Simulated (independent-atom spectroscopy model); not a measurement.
Simulated: angle-resolved photoelectron peak ratio of a uniform film on a substrate, with effective attenuation lengths from TPP-2M inelastic mean free paths (nominal band gaps) corrected for elastic scattering by the single-scattering albedo, Dirac-Hartree-Slater cross sections, magic-angle geometry in the dipole approximation. Angles are from the surface normal. Film WS₂ (6.95 g/cm³) on MgO (3.58 g/cm³), photon energy 1486.7 eV, peaks W 4d5/2 (film) and Mg 1s (substrate).

Attenuation lengths: 1.86 nm for the film peak in the film, 0.492 nm for the substrate peak in the film and 0.545 nm in the substrate.

**Question.** The model is R = R∞·[1 − exp(−d/(L_f cos θ))]/exp(−d/(L_s cos θ)), with L_f and L_s the lengths of the film and substrate peaks in the film, and R∞ = 0.9042 the ratio of the two bulk signals. How thick is the film?

```
emission angle (°)  film/substrate ratio
                 0                  1.04
                10                  1.07
                20                  1.19
                30                  1.44
                40                  1.94
                45                  2.39
                50                  3.10
                55                  4.34
```

**Answer.** d = 0.66 nm. At normal emission 1 − exp(−d/L_f) = 0.299 and exp(−d/L_s) = 0.261, which gives R ≈ 1.04.
